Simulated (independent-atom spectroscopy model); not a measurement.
Calculated: refractive index n = 1 − δ + i β from Henke atomic scattering factors, independent atoms; the tables cover 30 eV to 30 keV.

The intended calculation: PrCuSe₂, density 6.741 g/cm³, photon energy 2984.3 eV.

Question: The run returned δ = 1.313e-05 and β = 2.325e-06. What was wrong with the input?

Answer: The density was typed ten times too small, and δ and β scale with it. The sound input gives δ = 1.313e-04 and β = 2.325e-05. The typed input was:

```yaml
formula: PrCuSe2
density: 0.6741   # g/cm3
photon_energy: 2984.3   # eV
```
